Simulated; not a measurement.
Input file for the program:

Input:
```yaml
crystal:
  lattice:
    - [2.7554108258, 0.0, 0.0]
    - [-1.3777054129, 2.386255773, 0.0]
    - [0.0, 0.0, 4.3435803936]
  atoms:
    - { symbol: Os, position: [0.3333333333, 0.6666666667, 0.75] }
    - { symbol: Os, position: [0.6666666667, 0.3333333333, 0.25] }
kpoints:
  mp_grid: { grid: [17, 17, 10] }
basis: { xc_grid: 2 }
hamiltonian:
  xc: pbe
  pseudopotentials: { kind: paw }
scf:
  occupations: { method: gaussian, width: 0.1 }
relax:
  f_tol: 0.01
  max_steps: 60
  cell: { stress_tol: 0.015 }
output: { eigenvalues: true }
```

Output (shortened):

```
Pseudopotential: Os, paw, valence charge 16
Functional definition: PBE
Crystal: 2 atoms, lattice volume = 28.560 Å³
Basis set: ecut = 420 eV, 573 PW (Γ), exchange–correlation on 40×40×60 points (8 copies of the dense FFT grid, shifted against one another)
Bands: 20, of which v1, the nominal top of the filled ones, is band 16 counted from 1 (15 counted from 0)
Symmetry: 24 space group operations
Space group: P63/mmc (ITA 194), of the structure as read, at distance tolerance 3.1e-5 Å
k-points: 198 of 2890
SCF iter   1: F=—  HF=-22769.091719 eV  |F-HF|=—  |Δ(HF+E_count)|=         —  Δρ=9.43e-3  dr2=9.74e-3  ethr=1.77e-3  ⟨swp⟩=4.6  Hψ=15354  notcnv=0
preconditioner: auto → none
SCF iter   2: F=—  HF=-22769.094652 eV  |F-HF|=—  |Δ(HF+E_count)|=   2.93e-3  Δρ=5.52e-3  dr2=3.28e-3  ethr=3.04e-5  ⟨swp⟩=1.8  Hψ=6616  notcnv=0
SCF iter   3: F=—  HF=-22769.096047 eV  |F-HF|=—  |Δ(HF+E_count)|=   1.39e-3  Δρ=2.61e-4  dr2=1.06e-5  ethr=1.03e-5  ⟨swp⟩=2.0  Hψ=5520  notcnv=0
SCF iter   4: F=—  HF=-22769.096072 eV  |F-HF|=—  |Δ(HF+E_count)|=   2.56e-5  Δρ=5.10e-5  dr2=4.19e-7  ethr=3.33e-8  ⟨swp⟩=2.1  Hψ=5701  notcnv=0
iter 5 did not close the SCF: its close was put off for the readings that it lacked (scf_convergence_deferred on its scf_iter line)
SCF iter   5: F=-22769.096072 eV  HF=-22769.096072 eV  |F-HF|=1.21e-9  |Δ(HF+E_count)|=   2.19e-8  Δρ=5.87e-6  dr2=5.15e-9  ethr=1.31e-9  ⟨swp⟩=2.0  Hψ=5600  notcnv=0
SCF iter   6: F=-22769.096072 eV  HF=-22769.096072 eV  |F-HF|=1.42e-10  |Δ(HF+E_count)|=  2.29e-10  Δρ=1.31e-6  dr2=2.49e-10  ethr=1.61e-11  ⟨swp⟩=2.2  Hψ=12899  notcnv=0
SCF 1 converged in 6 iterations: F = -22769.096072 eV  dr2 = 2.49e-10
relax step   1: F+E_penalty+E_count = -22769.09607233 eV  Δ(F+E_penalty+E_count) = +0.000e0 eV  max|allowed force component| = 2.637e-16 eV/Å  Δτ_max = 0.0000 Å  P = -0.072 GPa  Ω = 28.560 Å³  (6 SCF iters, dr2 threshold 1.00e-7 eV, accepted)
Crystal: 2 atoms, lattice volume = 28.534 Å³
iter 1 solved again at ethr=2.26e-8 eV; its pass at ethr=3.10e-3 eV (dr2=7.22e-6 eV) is discarded
SCF iter   1: F=—  HF=-22769.095994 eV  |F-HF|=—  |Δ(HF+E_count)|=         —  Δρ=2.75e-4  dr2=1.69e-5  ethr=2.26e-8  ⟨swp⟩=3.0  Hψ=22062  notcnv=0
preconditioner: auto → none
SCF iter   2: F=—  HF=-22769.096011 eV  |F-HF|=—  |Δ(HF+E_count)|=   1.73e-5  Δρ=1.07e-4  dr2=1.69e-6  ethr=2.26e-8  ⟨swp⟩=2.1  Hψ=5601  notcnv=0
iter 3 did not close the SCF: its close was put off for the readings that it lacked (scf_convergence_deferred on its scf_iter line)
SCF iter   3: F=-22769.096011 eV  HF=-22769.096011 eV  |F-HF|=5.16e-9  |Δ(HF+E_count)|=   2.86e-7  Δρ=2.18e-5  dr2=4.48e-8  ethr=4.26e-9  ⟨swp⟩=2.6  Hψ=5579  notcnv=0
iter 4 did not close the SCF: its close was put off for the readings that it lacked (scf_convergence_deferred on its scf_iter line)
SCF iter   4: F=-22769.096011 eV  HF=-22769.096011 eV  |F-HF|=3.64e-12  |Δ(HF+E_count)|=   7.44e-9  Δρ=1.84e-6  dr2=2.89e-10  ethr=1.13e-10  ⟨swp⟩=2.1  Hψ=6967  notcnv=0
iter 5 did not close the SCF: its close was put off for the readings that it lacked (scf_convergence_deferred on its scf_iter line)
SCF iter   5: F=-22769.096011 eV  HF=-22769.096011 eV  |F-HF|=1.09e-11  |Δ(HF+E_count)|=  5.82e-11  Δρ=3.96e-7  dr2=2.69e-11  ethr=1.00e-12  ⟨swp⟩=2.8  Hψ=7068  notcnv=0
SCF iter   6: F=-22769.096011 eV  HF=-22769.096011 eV  |F-HF|=7.28e-12  |Δ(HF+E_count)|=  3.64e-12  Δρ=3.70e-8  dr2=7.49e-14  ethr=1.00e-12  ⟨swp⟩=1.0  Hψ=8712  notcnv=0
SCF 2 converged in 6 iterations: F = -22769.096011 eV  dr2 = 7.49e-14
relax step   2: F+E_penalty+E_count = -22769.09601096 eV  Δ(F+E_penalty+E_count) = +6.137e-5 eV  max|allowed force component| = 2.220e-16 eV/Å  Δτ_max = 0.0000 Å  P = +0.222 GPa  Ω = 28.534 Å³  energy of the carried Pulay correction = +1.206e-5 eV  (6 SCF …
Crystal: 2 atoms, lattice volume = 28.553 Å³
iter 1 solved again at ethr=8.14e-9 eV; its pass at ethr=3.10e-3 eV (dr2=2.61e-6 eV) is discarded
SCF iter   1: F=—  HF=-22769.096104 eV  |F-HF|=—  |Δ(HF+E_count)|=         —  Δρ=1.67e-4  dr2=6.19e-6  ethr=8.14e-9  ⟨swp⟩=3.0  Hψ=22268  notcnv=0
preconditioner: auto → none
SCF iter   2: F=—  HF=-22769.096125 eV  |F-HF|=—  |Δ(HF+E_count)|=   2.06e-5  Δρ=6.46e-5  dr2=6.19e-7  ethr=8.14e-9  ⟨swp⟩=2.1  Hψ=5682  notcnv=0
SCF iter   3: F=—  HF=-22769.096125 eV  |F-HF|=—  |Δ(HF+E_count)|=   1.02e-7  Δρ=1.32e-5  dr2=1.65e-8  ethr=1.80e-9  ⟨swp⟩=2.2  Hψ=5355  notcnv=0
SCF iter   4: F=—  HF=-22769.096125 eV  |F-HF|=—  |Δ(HF+E_count)|=   2.78e-9  Δρ=1.08e-6  dr2=8.72e-11  ethr=4.79e-11  ⟨swp⟩=1.8  Hψ=5659  notcnv=0
SCF iter   5: F=—  HF=-22769.096125 eV  |F-HF|=—  |Δ(HF+E_count)|=  4.00e-11  Δρ=2.10e-7  dr2=9.51e-12  ethr=1.00e-12  ⟨swp⟩=2.2  Hψ=6081  notcnv=0
SCF iter   6: F=-22769.096125 eV  HF=-22769.096125 eV  |F-HF|=0.00e0  |Δ(HF+E_count)|=  1.09e-11  Δρ=2.54e-8  dr2=3.59e-14  ethr=1.00e-12  ⟨swp⟩=5.0  Hψ=15605  notcnv=0
SCF 3 converged in 6 iterations: F = -22769.096125 eV  dr2 = 3.59e-14
relax step   3: F+E_penalty+E_count = -22769.09612494 eV  Δ(F+E_penalty+E_count) = -5.261e-5 eV  max|allowed force component| = 6.939e-17 eV/Å  Δτ_max = 0.0000 Å  P = -0.003 GPa  Ω = 28.553 Å³  energy of the carried Pulay correction = +2.957e-6 eV  (6 SCF iters, accepted)
Crystal: 2 atoms, lattice volume = 28.553 Å³
iter 1 solved again at ethr=7.81e-9 eV; its pass at ethr=3.10e-3 eV (dr2=2.50e-6 eV) is discarded
SCF iter   1: F=—  HF=-22769.096100 eV  |F-HF|=—  |Δ(HF+E_count)|=         —  Δρ=2.73e-6  dr2=3.16e-10  ethr=7.81e-9  ⟨swp⟩=3.3  Hψ=27655  notcnv=0
preconditioner: auto → none
SCF iter   2: F=—  HF=-22769.096122 eV  |F-HF|=—  |Δ(HF+E_count)|=   2.25e-5  Δρ=1.44e-6  dr2=8.54e-11  ethr=1.00e-12  ⟨swp⟩=3.0  Hψ=8236  notcnv=0
SCF iter   3: F=—  HF=-22769.096122 eV  |F-HF|=—  |Δ(HF+E_count)|=  3.64e-11  Δρ=2.57e-7  dr2=5.38e-12  ethr=1.00e-12  ⟨swp⟩=1.0  Hψ=3960  notcnv=0
iter 4 did not close the SCF: its close was put off for the readings that it lacked (scf_convergence_deferred on its scf_iter line)
SCF iter   4: F=-22769.096122 eV  HF=-22769.096122 eV  |F-HF|=3.64e-12  |Δ(HF+E_count)|=  7.28e-12  Δρ=4.30e-8  dr2=1.69e-13  ethr=1.00e-12  ⟨swp⟩=1.0  Hψ=3960  notcnv=0
iter 5 did not close the SCF: its close was put off for the readings that it lacked (scf_convergence_deferred on its scf_iter line)
SCF iter   5: F=-22769.096122 eV  HF=-22769.096122 eV  |F-HF|=1.46e-11  |Δ(HF+E_count)|=  1.46e-11  Δρ=1.81e-8  dr2=2.91e-14  ethr=1.00e-12  ⟨swp⟩=1.0  Hψ=3960  notcnv=0
iter 6 did not close the SCF: its close was put off for the readings that it lacked (scf_convergence_deferred on its scf_iter line)
SCF iter   6: F=-22769.096122 eV  HF=-22769.096122 eV  |F-HF|=3.64e-12  |Δ(HF+E_count)|=  1.46e-11  Δρ=2.81e-9  dr2=1.97e-15  ethr=1.00e-12  ⟨swp⟩=1.0  Hψ=3960  notcnv=0
iter 7 did not close the SCF: its close was put off for the readings that it lacked (scf_convergence_deferred on its scf_iter line)
SCF iter   7: F=-22769.096122 eV  HF=-22769.096122 eV  |F-HF|=3.64e-12  |Δ(HF+E_count)|=  3.64e-12  Δρ=2.98e-10  dr2=1.76e-17  ethr=1.00e-12  ⟨swp⟩=1.0  Hψ=3960  notcnv=0
SCF iter   8: F=-22769.096122 eV  HF=-22769.096122 eV  |F-HF|=3.64e-12  |Δ(HF+E_count)|=  3.64e-12  Δρ=1.48e-10  dr2=7.01e-18  ethr=1.00e-12  ⟨swp⟩=1.7  Hψ=9020  notcnv=0
SCF 4 converged in 8 iterations: F = -22769.096122 eV  dr2 = 7.01e-18
relax step   4: F+E_penalty+E_count = -22769.09612245 eV  Δ(F+E_penalty+E_count) = +2.491e-6 eV  max|allowed force component| = 5.089e-17 eV/Å  Δτ_max = 0.0000 Å  P = -0.003 GPa  Ω = 28.553 Å³  stress off target by 2.92e-3 GPa  SCF on the basis re-selected at …
basis re-selected at this cell: Δ(F+E_penalty+E_count) = +2.491e-6 eV, ΔP = +0.000 GPa vs the last step
the relaxation is at rest under the 24 symmetry operations that the run kept from its start: a minimum is not shown …
SCF converged after 8 iterations
Stability not checked: this state was not tested for a lower state beside it, because too few of the mixer's solves of this state at the end of the SCF gave a …
Free energy (F): -22769.096122 eV
Harris-Foulkes:  -22769.096122 eV  (|F-HF|=3.64e-12)
Internal energy: -22769.088973 eV  (E = F + TS)
E sigma→0 (E₀):  -22769.092548 eV
Entropy (-TS):   -0.007150 eV (-3.575 meV/atom)
Fermi energy:    25.441077 eV
--- Per-component energies (eV) ---
  E_band       = -147.907815
  E_kinetic    = 1122.903033
  E_local      = -1606.300647  (includes V_loc(G=0)·N_el)
  E_nonlocal   = -4.128123
  E_hartree    = 663.173222
  E_xc         = -533.353103
  E_vxc        = -568.048472  (∫ρ·V_xc dr)
  E_paw        = -18023.383425  (= ΣΔE_a)
  E_vpaw       = -418.679859  (= ΣTr[D̂ρ^β])
  E_aug_tail   = -0.000190  (compensation charges beyond the density's cutoff)
  E_ewald      = -4387.999739
  E_smearing   = -0.007150  (= −TS)
  E_closure    = 0.000000  (closes the sum)
  Σ components = -22769.096122   (vs F -22769.096122, Δ=0.00e0)
  [band-id]    e_kinetic+e_local+e_nonlocal+2·e_hartree+e_vxc+e_vpaw+e_augmentation_tail = -147.907815   (vs E_band -147.907815, Δ=1.08e-7)
--- Forces (eV/Å), atoms counted from 1 ---
  atom   1  Os     0.00000000     0.00000000     0.00000000
  atom   2  Os     0.00000000     0.00000000     0.00000000
  max |Σ_I F_I| component: 9.25e-18 eV/Å
--- Stress (GPa, compression-positive) ---
       -0.002921       0.000000       0.000000
        0.000000      -0.002921       0.000000
        0.000000       0.000000      -0.002548
  P = ⅓ Tr σ = -0.0028 GPa (-0.028 kbar)
--- Band table (eV; the first three rows and the last of 198) ---
  k-point 0: bands = ["-61.1942", "-61.0875", "-21.1608", "-20.2925", "-20.2925", "-20.1246", "-20.1246", "-20.0667", "14.6147", "17.7720", "22.4152", "22.4152", "22.6797", "23.2340", "23.2340", "23.8618", "23.8618", "25.4092", "27.0331", "27.0331"]
  k-point 1: bands = ["-61.1916", "-61.0902", "-21.1355", "-20.2884", "-20.2884", "-20.1287", "-20.1287", "-20.0950", "14.7380", "17.7873", "22.3357", "22.3357", "22.6079", "23.1531", "23.1531", "24.0504", "24.0504", "24.9987", "27.0500", "27.0500"]
  k-point 2: bands = ["-61.1840", "-61.0978", "-21.0616", "-20.2766", "-20.2766", "-20.1769", "-20.1407", "-20.1407", "15.0968", "17.8104", "22.1957", "22.1957", "22.4128", "22.9435", "22.9435", "24.0472", "24.5077", "24.5077", "27.0566", "27.0566"]
  k-point 197: bands = ["-61.0821", "-61.0821", "-20.9465", "-20.9465", "-20.6799", "-20.6799", "-20.2640", "-20.2640", "19.5967", "19.5967", "20.6329", "20.6329", "22.0155", "22.0155", "24.0854", "24.0854", "27.0133", "27.0133", "33.1992", "33.1992"]
--- Relaxed structure (3 steps of the walk, 2 accepted, 1 SCFs on fresh bases) ---
  F+E_penalty+E_count = -22769.09612245 eV   max|allowed force component| = 5.089e-17 eV/Å   (the final SCF, on the basis selected at the relaxed cell)
  cell:  # Å, volume = 28.5528 Å³
    - [2.7540845853680653, 0.0, 0.0]
    - [-1.3770422926840327, 2.385107215099877, 0.0]
    - [0.0, 0.0, 4.346739850716242]
  atoms:
    - { symbol: Os, position: [0.3333333333333333, 0.6666666666666666, 0.7499999999999999] }
    - { symbol: Os, position: [0.6666666666666666, 0.3333333333333333, 0.24999999999999997] }
```

Cost: roughly 30 core-seconds on shared cores.

Space group P6_3/mmc (hcp (Mg type)). The cell was relaxed with PBE under the symmetry of its start. No spin polarisation was allowed. Spin–orbit coupling is left out wherever it is not named.

Potentials: the later of the program's two PAW sets.

The program is a plane-wave DFT code.
